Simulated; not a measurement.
K₂Sn₂O₃:
```yaml
crystal:
  lattice:
    - [-4.15577, 4.15577, 4.15577]
    - [4.15577, -4.15577, 4.15577]
    - [4.15577, 4.15577, -4.15577]
  atoms:
    - { symbol: K, position: [0.02060, 0.50000, 0.00000] }
    - { symbol: K, position: [0.00000, 0.02060, 0.50000] }
    - { symbol: K, position: [0.47940, 0.47940, 0.47940] }
    - { symbol: K, position: [0.50000, 0.00000, 0.02060] }
    - { symbol: Sn, position: [0.00577, 0.00577, 0.00577] }
    - { symbol: Sn, position: [0.50000, 0.00000, 0.49423] }
    - { symbol: Sn, position: [0.49423, 0.50000, 0.00000] }
    - { symbol: Sn, position: [0.00000, 0.49423, 0.50000] }
    - { symbol: O, position: [0.97713, 0.25000, 0.22713] }
    - { symbol: O, position: [0.52287, 0.75000, 0.27287] }
    - { symbol: O, position: [0.22713, 0.97713, 0.25000] }
    - { symbol: O, position: [0.27287, 0.52287, 0.75000] }
    - { symbol: O, position: [0.25000, 0.22713, 0.97713] }
    - { symbol: O, position: [0.75000, 0.27287, 0.52287] }
```

Relaxed with PBEsol. Special points in fractions of this cell's reciprocal vectors: Γ (0.000, 0.000, 0.000); H (0.500, -0.500, 0.500); N (0.000, 0.000, 0.500); P (0.250, 0.250, 0.250).

Problem. List the band energies nearest the valence-band maximum at these points for PBEsol with spin–orbit coupling in a plane-wave PAW code.

Solution. In eV from the valence-band maximum; about four levels below and three above (degenerate sets whole), none deeper than 8.9 eV; points with the same levels are listed once.

```
k                    below                          above
-  -----------------------  -----------------------------
Γ  -1.20 -1.20 -1.20 -1.20            1.34 1.34 1.34 1.34
H    -2.22 -2.22 0.00 0.00  0.97 0.97 1.20 1.20 1.20 1.20
N  -1.70 -1.70 -1.51 -1.51            1.34 1.34 1.86 1.86
P  -1.96 -1.95 -1.95 -1.95                 2.47 2.47 2.47
```

Space group I2_13. The workflow started from a Materials Project entry (that database holds measured and hypothetical structures alike); the Crystallography Open Database copy checked does not list it. COD files the formula under space group No. 166. Its standing as an ambient phase is unchecked. The PBEsol relaxation kept the symmetry of its start; whether a distortion lowers the energy is not shown.

Potentials: the earlier of the program's two PAW sets. The files were generated under PBE; for other functionals the program regenerates the frozen cores, and for LDA and PBEsol the local potential too.
